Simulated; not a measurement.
GeO2 (rutile, P4_2/mnm) at seven volumes, the unnamed program at the PBEsol level (PAW), shape and atoms relaxed at each. One row is withheld.

```csv
V (Å³/atom),P (GPa),gap on the k-mesh (eV)
8.579,?,?
8.861,16.40,2.35
9.144,7.40,1.93
9.427,0.00,1.56
9.710,-5.96,1.25
9.993,-10.66,1.00
10.276,-14.16,0.81
```

Task: Fit the shown pressures and predict the withheld one.

Result: Third-order Birch–Murnaghan: P = (3/2)B₀(x^(7/2) − x^(5/2))[1 + (3/4)(B′ − 4)(x − 1)] with x = (V₀/V)^(2/3). Least squares on the six rows gives V₀ = 9.425 Å³/atom, B₀ = 218.5 GPa, B′ = 6.47. At V = 8.579, x = 1.0647 and P = 27.78 GPa. The run itself gave 27.26 GPa.

Task: Do the same for the gap.

Result: A parabola in y = ln(V/V₀) gives E_g = 1.56 + (-11.1)y + (28)y² eV; at y = -0.0940 that is 2.85 eV. The run gave 2.81 eV. The gaps vary smoothly over all seven volumes; the small miss is that of a parabola carried past the fitted range.

The cell was relaxed with PBEsol under the symmetry of its start. Scalar-relativistic: spin–orbit coupling is off unless named, which matters more the heavier the elements.

Potentials: the earlier of the program's two PAW sets. The files were generated under PBE; for other functionals the program regenerates the frozen cores, and for LDA and PBEsol the local potential too.
